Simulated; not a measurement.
According to the unnamed program at the PBE level (PAW), TiAlMo$_{2}$C$_{2}$ in the hexagonal phase (P6_3/mmc; Mo on 4f, Ti on 2a, Al on 2b, C on 4f) relaxes to a = 2.999 Å, c = 18.757 Å. C has 6 nearest neighbours from 2.12 Å (octahedral). Its formation energy from the elements is -0.47 eV/atom, with no fitted shifts.

Electronic character: metallic (no gap).

An equation-of-state fit gives a bulk modulus of 217 GPa.

The start of the workflow was typed in or built on a structure type; neither database checked (COD, Materials Project) lists it. Whether it is the stable phase at ambient conditions was not checked. The PBE relaxation kept the symmetry of its start; its stability against distortions is not shown here. The run is not spin-polarised. The references are the lowest solids computed at this level, not always the standard phases. Scalar-relativistic: spin–orbit coupling is off unless named, which matters more the heavier the elements.

Potentials: the earlier of the program's two PAW sets.
